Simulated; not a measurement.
BaO:
```
BaO
1.0
    0.00000     2.77191     2.77191
    2.77191     0.00000     2.77191
    2.77191     2.77191     0.00000
Ba O
1 1
Direct
  0.00000   0.00000   0.00000
  0.50000   0.50000   0.50000
```

r²SCAN (plane waves, PAW) gives a gap of 2.38 eV without spin–orbit coupling, maximum at X, minimum at X.

Question: What happens when spin–orbit coupling is switched on?

Answer: The gap shrinks by 0.04 eV, to 2.34 eV; maximum at X, minimum at X.

Question: Give the electron effective mass with spin–orbit coupling.

Answer: 0.39, 0.39, 1.2 mₑ (principal values).

Question: Give the hole effective mass with spin–orbit coupling.

Answer: 0.45, 2.4, 2.4 mₑ (principal values).

Space group Fm-3m (rock salt). The cell was relaxed with r²SCAN under the symmetry of its start; phonons on a q-mesh show no instability.

Potentials: the later of the program's two PAW sets.
